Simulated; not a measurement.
CaF2 (fluorite, Fm-3m) at seven volumes, LDA (plane waves, PAW), scaled uniformly. One row is withheld.

| V (Å³/atom) | P (GPa) | gap on the k-mesh (eV) |
|---|---|---|
| 11.458 | 11.82 | 8.01 |
| 11.835 | 7.20 | 7.80 |
| 12.213 | 3.29 | 7.59 |
| 12.591 | -0.01 | 7.40 |
| 12.969 | -2.81 | 7.22 |
| 13.346 | ? | ? |
| 13.724 | -7.18 | 6.88 |

Question: Fit the shown pressures and predict the withheld one.

Answer: P = (3/2)B₀(x^(7/2) − x^(5/2))[1 + (3/4)(B′ − 4)(x − 1)] with x = (V₀/V)^(2/3). Least squares on the six rows gives V₀ = 12.589 Å³/atom, B₀ = 101 GPa, B′ = 4.56. At V = 13.346, x = 0.9618 and P = -5.16 GPa. The run itself gave -5.18 GPa.

Question: Do the same for the gap.

Answer: A parabola in y = ln(V/V₀) gives E_g = 7.40 + (-6.2)y + (2)y² eV; at y = 0.0584 that is 7.05 eV. The run gave 7.05 eV.

The cell was relaxed with LDA under the symmetry of its start.

Potentials: the later of the program's two PAW sets.
